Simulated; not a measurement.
InAs (zinc blende, F-43m) at seven volumes, LDA (plane waves, PAW), scaled uniformly. One row is withheld.

| V (Å³/atom) | P (GPa) |
|---|---|
| 24.886 | ? |
| 25.707 | 4.31 |
| 26.527 | 1.97 |
| 27.348 | 0.00 |
| 28.168 | -1.65 |
| 28.988 | -3.05 |
| 29.809 | -4.21 |

Problem. Fit the shown pressures and predict the withheld one.

Solution. P = (3/2)B₀(x^(7/2) − x^(5/2))[1 + (3/4)(B′ − 4)(x − 1)] with x = (V₀/V)^(2/3). Least squares on the six rows gives V₀ = 27.348 Å³/atom, B₀ = 60.1 GPa, B′ = 4.79. At V = 24.886, x = 1.0649 and P = 7.11 GPa. The run itself gave 7.07 GPa.

Symmetry was held in the LDA relaxation; of distortions, only those at the zone centre were tested.

Potentials: the earlier of the program's two PAW sets. The files were generated under PBE; for other functionals the program regenerates the frozen cores, and for LDA and PBEsol the local potential too.
